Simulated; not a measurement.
BeF$_{2}$:
Space group P3₁21 (No. 152); a = b = 4.754 Å, c = 5.204 Å, α = β = 90.00°, γ = 120.00°

```csv
atom,site,symmetry,x,y,z
Be,3a,.2.,0.5304,0.5304,0.0000
F,6c,1,0.4150,0.2682,0.2145
```

Relaxed with PBEsol.

Question: Give the optical modes at the zone centre with their infrared activity from DFPT, DFT-PBEsol with PAW potentials.

Answer: Transverse frequencies, without the LO–TO term; a row sums one degenerate level.

```
ω (cm⁻¹)  degeneracy  IR ((D/Å)²/amu)     activity  symmetry
--------  ----------  ---------------  -----------  --------
87                 2             0.00  IR-inactive         E
148                1             0.00  IR-inactive        A1
183                2             0.05           IR         E
261                1             0.53           IR        A2
290                2             0.08           IR         E
301                1             0.00  IR-inactive        A1
351                1             0.00  IR-inactive        A1
368                2             6.10           IR         E
399                1             3.17           IR        A2
586                2             0.10           IR         E
748                2            57.77           IR         E
750                1            31.00           IR        A2
753                1             0.00  IR-inactive        A1
802                2             0.70           IR         E
809                1             0.02           IR        A2
861                2             2.23           IR         E
```

Question: How high does the top mode go among those that the LO–TO term moves?

Answer: 968 cm⁻¹ for q along x, 968 cm⁻¹ for q along y, 967 cm⁻¹ for q along z.

Space group P3_121. The first step of the workflow began from a Materials Project structure, measured or hypothetical; the Crystallography Open Database files this formula in space group No. 152, but the cells were not matched. Its standing as an ambient phase is unchecked. The PBEsol relaxation kept the symmetry of its start; phonons on a q-mesh show no instability.

Potentials: the later of the program's two PAW sets.
